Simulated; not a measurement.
# EuAs2Pd2: what a change of total_charge, scf.max_iter does

Level of theory: PBE, collinear spin, scalar-relativistic; plane waves to 420 eV (PAW set soft_2), k-mesh 8×8×8. These are the settings of the reference run.

Cell:

```
CELL_PARAMETERS angstrom
5.63262 -2.17741 -0.00854
5.63262 2.17741 -0.00854
-1.67757 0.00000 4.01875
ATOMIC_POSITIONS crystal
As 0.62053 0.62053 0.62376
As 0.37750 0.37750 0.38063
Eu 0.99902 0.99902 0.00220
Pd 0.24902 0.24902 0.75214
Pd 0.74901 0.74901 0.25225
```

The reference run of this cell is solved again as a single point with these keys changed:

| key | reference run | changed run |
| --- | --- | --- |
| total_charge | not typed | -6 |
| scf.max_iter | not typed | 50 |

**Question.** How far do the results move?

**Answer.** 

| quantity | reference run | changed run |
| --- | --- | --- |
| largest force (eV/Å) | 0.00 | 0.59 |
| gap on the mesh (eV) | 0.00 | 0.00 |
| moment of the cell (μB) | 6.80 | 7.45 |

It took 17 iterations. The change was made on purpose as a fault (a charge that the system can't hold); the changed values aren't properties of EuAs2Pd2.

Caveats: the reference run: 4f shell without a U, which puts 4f levels too near the Fermi level; the reference run: open f or d shells may hold a state above the lowest; a single point, atoms not relaxed again.

Time and hardware: of two timed runs behind this (inputs of 5 atoms), the shorter took 32 s of wall time and the longer 4.1 min, on 8 threads of Arm Neoverse V1. Among them: PBE cell relaxation, 4.1 min. Launch command: `dft run input.yaml --threads 8 --pin off --max-ram 14336MiB --backend cpu --events-out ev --progress --plain --runs-dir out`. The hosts were shared, so the times are rough. The program was a development build.
